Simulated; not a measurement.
**RbLiCO3: do the settings matter for the field gradients?**

Cell: a refined structure from the COD whose atoms were relaxed with PBE, the cell held.

Space group P2_1/c (No. 14); a = 6.8490, b = 7.1620, c = 7.7483 Å, β = 118.30°.

```csv
site,Wyckoff,site symmetry,x,y,z
Rb,4e,1,0.8312,0.6411,0.6671
Li,4e,1,0.4079,0.5711,0.8043
C,4e,1,0.3066,0.6686,0.0903
O13,4e,1,0.2705,0.5280,0.9732
O17,4e,1,0.1734,0.8081,0.0456
O21,4e,1,0.4869,0.6668,0.2606
```

One atom of each set is listed.

Reference run. The numbers come from a DFT calculation (PBE, plane waves and PAW, scalar-relativistic, 420 eV cutoff, Γ-centred 3×3×3 k-points, Fermi–Dirac smearing 0.02 eV).

**Question.** The input is changed as follows: `basis.ecutrho_ratio`: not typed → 1; `scf.max_iter`: not typed → 50. What happens to V_zz (10²¹ V/m²) and η?

**Answer.** 

| site | V_zz reference | η reference | V_zz changed | η changed |
| --- | --- | --- | --- | --- |
| Rb | 3.45 | 0.66 | 3.79 | 0.52 |
| Li | -0.052 | 0.40 | 0.13 | 0.55 |
| C | 2.56 | 0.15 | 2.29 | 0.16 |
| O13 | 11.88 | 0.96 | 10.54 | 0.94 |
| O17 | -11.43 | 0.95 | -9.96 | 1.00 |
| O21 | 11.51 | 0.84 | 10.17 | 0.78 |

The largest change of V_zz along a kept axis is on O17, from -11.43 to -9.96. In per cent, |V_zz| changes by +10 on Rb, -10 on C, -13 to -11 on O (all sites that start above 0.5). On Li the largest principal value lies along another axis in the second run, so the two V_zz can't be compared directly. New warnings: cutoff below recommended. The changed input holds a density cutoff far too low, so its numbers aren't properties of the crystal.

On the reference run: Without spin–orbit coupling (the program notes it for Rb) the gradients can shift by some per cent, and by up to a factor of two, as the program warns. With these PAW files V_zz is typically within 2 to 3 % of all-electron values, but misses above 10 % occur on Li.

Cost: of two timed runs behind this (inputs of 24 atoms), the shorter took 39 s of wall time and the longer 84 s, on one thread of Intel Xeon Platinum 8488C (Sapphire Rapids). Launch command: `dft run input.yaml --threads 1 --pin off --max-ram 3072MiB --backend cpu --events-out ev --progress --plain --runs-dir out`. The hosts were shared, so the times are rough. The program was a development build.
